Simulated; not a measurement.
Ga3Mo:
```
CELL_PARAMETERS angstrom
      3.91030     0.00000     0.00000
      0.00000     3.91030     0.00000
      0.00000     0.00000     3.91030
ATOMIC_POSITIONS crystal
  Ga 0.00000 0.50000 0.50000
  Ga 0.50000 0.50000 0.00000
  Ga 0.50000 0.00000 0.50000
  Mo 0.00000 0.00000 0.00000
```

Relaxed with PBEsol. Special points in fractions of this cell's reciprocal vectors: Γ (0.000, 0.000, 0.000); X (0.000, 0.500, 0.000); M (0.500, 0.500, 0.000); R (0.500, 0.500, 0.500).

Task: List the band energies nearest the Fermi level at these points for PBEsol with spin–orbit coupling (plane waves, PAW).

Result: In eV from the Fermi level; about four levels below and three above (degenerate sets whole), none deeper than 8.9 eV; points with the same levels are listed once.

| k | below | above |
|---|---|---|
| Γ | -0.67 -0.67 -0.67 -0.67 -0.55 -0.55 | 2.56 2.56 3.00 3.00 3.00 3.00 |
| X | -0.56 -0.56 -0.22 -0.22 | 1.11 1.11 1.33 1.33 |
| M | -2.50 -2.50 -0.09 -0.09 | 0.13 0.13 0.29 0.29 |
| R | -3.77 -3.77 -3.77 -3.77 | 0.21 0.21 0.21 0.21 |

Space group Pm-3m (Cu3Au type). The cell is a constructed one: a structure type filled with these elements; neither database checked (COD, Materials Project) lists it. Its standing as an ambient phase is unchecked. Symmetry was held in the PBEsol relaxation. At this level the phase is mechanically unstable. No spin polarisation was allowed.

Potentials: the earlier of the program's two PAW sets. The files were generated under PBE; for other functionals the program regenerates the frozen cores, and for LDA and PBEsol the local potential too.
